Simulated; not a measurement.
Question: Be (bcc (W type), space group No. 229) is relaxed with DFT-r²SCAN with PAW potentials. What lattice parameters of the conventional cell result?

Answer: a = 2.500 Å.

Space group Im-3m (bcc (W type)). The first step of the workflow began from a Materials Project structure, measured or hypothetical; the Crystallography Open Database copy checked does not list it. It is not the phase usual at ambient conditions (space group No. 194). Symmetry was held in the r²SCAN relaxation; whether a distortion lowers the energy is not shown.

Potentials: the earlier of the program's two PAW sets.
